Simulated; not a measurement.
CsI (CsCl type, space group No. 221) under volume change, r²SCAN (plane waves, PAW), scaled uniformly.

```csv
V (Å³/atom),E − E(relaxed) (meV/atom),P (GPa),gap on the k-mesh (eV)
44.601,18.3,1.46,4.52
46.071,7.6,0.88,4.57
47.541,1.8,0.40,4.62
49.012,0.0,0.00,4.51
50.482,1.6,-0.33,4.41
51.952,5.9,-0.61,4.31
53.423,12.6,-0.84,4.22
```

Task: What does a third-order Birch–Murnaghan fit give for V₀, B₀ and B′?

Result: V₀ = 49.01 Å³/atom, B₀ = 12.1 GPa, B′ = 5.2.

Space group Pm-3m (CsCl type). The cell was relaxed with r²SCAN under the symmetry of its start. Scalar-relativistic: spin–orbit coupling is off unless named, which matters more the heavier the elements.

Potentials: the later of the program's two PAW sets.
